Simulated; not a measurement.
Given:

ZnTe:
```cif
data_Te3Zn3
_chemical_formula_sum 'Zn3 Te3'
_space_group_name_H-M_alt 'P 1'
_space_group_IT_number 1
_cell_length_a 4.36993
_cell_length_b 4.36993
_cell_length_c 10.70138
_cell_angle_alpha 90.000
_cell_angle_beta 90.000
_cell_angle_gamma 120.000
loop_
_space_group_symop_operation_xyz
  'x, y, z'
loop_
_atom_site_label
_atom_site_type_symbol
_atom_site_fract_x
_atom_site_fract_y
_atom_site_fract_z
_atom_site_occupancy
Zn1 Zn 0.66662 0.66659 0.69333 1
Zn2 Zn 0.33341 0.00003 0.02666 1
Zn3 Zn 0.99997 0.33338 0.36000 1
Te1 Te 0.66656 0.66673 0.44333 1
Te2 Te 0.33327 0.99983 0.77666 1
Te3 Te 0.00017 0.33344 0.11000 1
```

This is the PBE-relaxed structure.

Q: All from DFT-PBE with PAW potentials, unless another level is named. Give the band gap.

A: 1.07 eV (direct).

Q: Predict the weight of the conduction-edge state by species (Voronoi cells).

A: Zn 67 %, Te 33 %.

Q: Predict the valence-band maximum.

A: at Γ.

Q: Give the weight of the valence-edge state by species (Voronoi cells).

A: Te 78 %, Zn 22 %.

Space group F-43m (zinc blende). Symmetry was held in the PBE relaxation. Point labels and valley counts follow the cell and symmetry of the run, lower than the named group. Spin–orbit coupling is left out wherever it is not named.

Potentials: the later of the program's two PAW sets.
